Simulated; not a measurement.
**Computed properties of Rb2TiCl6**

Rb2TiCl6:
Space group Fm-3m (No. 225); a = 10.007 Å, b = 10.007 Å, c = 10.007 Å, α = 90.00°, β = 90.00°, γ = 90.00°

```csv
atom,site,symmetry,x,y,z
Rb,8c,-43m,0.2500,0.2500,0.2500
Ti,4a,m-3m,0.0000,0.0000,0.0000
Cl,24e,4m.m,0.0000,0.0000,0.2349
```
(The calculation used a cell of 9 atoms; values per cell refer to that cell.)

Space group Fm-3m (No. 225); conventional cell a = b = c = 10.007 Å, α = β = γ = 90.00°.

Method: plane-wave PAW r²SCAN. Structure relaxed to zero pressure with the same functional. Other levels are named where they apply.

### Cell and energy

- Volume per atom = 27.84 Å³
- Density = 2.86 g/cm³
- Formation energy from the elements (no fitted shifts) = -2.05 eV/atom

### Electronic structure

Band gap: 2.45 eV (smallest direct gap 2.47 eV)
Valence-band maximum: at Γ
Conduction-band minimum: at X (3 equivalent valleys)
Hole effective mass, band 1 of 3 at the edge: 3.2 along [110], 2.4 along [111] (mₑ)
Hole effective mass, band 2 of 3 at the edge: 1.1 along [100], 1.6 along [110], 1.4 along [111] (mₑ)
Hole effective mass, band 3 of 3 at the edge: 1.1 along [100], 1.1 along [110], 1.4 along [111] (mₑ)
Hole effective mass with spin–orbit coupling, band 1 of 2 at the edge: 3.1 along [100], 2.2 along [110], 1.9 along [111] (mₑ)
Hole effective mass with spin–orbit coupling, band 2 of 2 at the edge: 1.1 along [100], 1.3 along [110], 1.4 along [111] (mₑ)
HSE06 gap on the r²SCAN cell: 3.50 eV
Gap with spin–orbit coupling: 2.43 eV

### Mechanics

- Bulk modulus (Birch–Murnaghan fit) = 147 kbar
- Pressure derivative B′ = 7.0

### Charges

* **Bader charges**: Rb +0.89, Ti +2.12, Cl -0.65 e

The first step of the workflow began from a Materials Project structure, measured or hypothetical; the Crystallography Open Database files this formula in space group No. 225, but the cells were not matched. Whether it is the stable phase at ambient conditions was not checked. The cell was relaxed with r²SCAN under the symmetry of its start; its stability against distortions is not shown here. No spin polarisation was allowed. The references are the lowest solids computed at this level, not always the standard phases (solids in place of the gases). Spin–orbit coupling is left out wherever it is not named.

Potentials: the later of the program's two PAW sets.
